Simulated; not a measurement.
Consider the following.

N:
Space group P4₂/mnm (No. 136); a = b = 4.094 Å, c = 5.332 Å, α = β = γ = 90.00°

| atom | site | symmetry | x | y | z |
|---|---|---|---|---|---|
| N | 4f | m.2m | 0.0951 | 0.0951 | 0.0000 |

This is the PBE+D3(BJ)-relaxed structure.

Q: All from the unnamed program at the PBE+D3(BJ) level (PAW), unless another level is named. Predict the band gap.

A: 6.98 eV (indirect).

Q: What about the smallest direct gap on the standard path?

A: 7.17 eV.

Q: Give the conduction-band minimum.

A: at Γ.

Q: Give the valence-band maximum.

A: at A.

Space group P4_2/mnm. The start of the workflow was typed in or built on a structure type; the Crystallography Open Database copy checked does not list it. It is not the usual solid phase (space group No. 205). Symmetry was held in the PBE+D3(BJ) relaxation; its stability against distortions is not shown here. The substance is a gas or liquid at ambient conditions.

Potentials: the later of the program's two PAW sets.
